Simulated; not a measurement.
In DFT-PBE with PAW potentials, Mg$_{3}$SnO in the anti-perovskite structure (Pm-3m) relaxes to a = 4.392 Å. Sn has 12 nearest neighbours from 3.11 Å (cuboctahedral); O has 6 nearest neighbours from 2.20 Å (octahedral). Its formation energy from the elements is -1.02 eV/atom, with no fitted shifts.

Electronic character: metallic (no gap). Gap from PBE with spin–orbit coupling: none (metallic).

The bulk modulus is 70.4 GPa.

The start of the workflow was typed in or built on a structure type; neither database checked (COD, Materials Project) lists it. Its standing as an ambient phase is unchecked. The cell was relaxed with PBE under the symmetry of its start; whether a distortion lowers the energy is not shown. The references are the lowest solids computed at this level, not always the standard phases (solids in place of the gases). Spin–orbit coupling is left out wherever it is not named.

Potentials: the earlier of the program's two PAW sets.
